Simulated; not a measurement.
Monolayer ZrP$_{4}$Si$_{2}$ (MA2Z4 (octahedral core, outer Z over the far inner Z)-type, P-3m1 in the vacuum cell, 7 atoms) under equal strain ε along x and y, atoms relaxed, the unnamed program at the PBE level (PAW). Strained cells keep size and symmetry, so buckling is not allowed; words on stability below refer to the unstrained layer.

| ε (%) | tension xx (N/m) |
|---|---|
| -4 | -8.64 |
| -2 | ? |
| 0 | -0.01 |
| 2 | 3.81 |
| 4 | 7.19 |

Fit the shown tensions and predict the withheld one.

A parabola gives σ = 0.01 + 198.0ε + (-456)ε² N/m, whose slope estimates C11 + C12. At ε = -0.02 that is -4.13 N/m. The run itself gave -4.27 N/m.

The layer was typed in or built on a layer type; whether it exists free-standing was not checked. The PBE relaxation kept the symmetry of its start; its stability against distortions is not shown here. The run is not spin-polarised.

Potentials: the later of the program's two PAW sets.
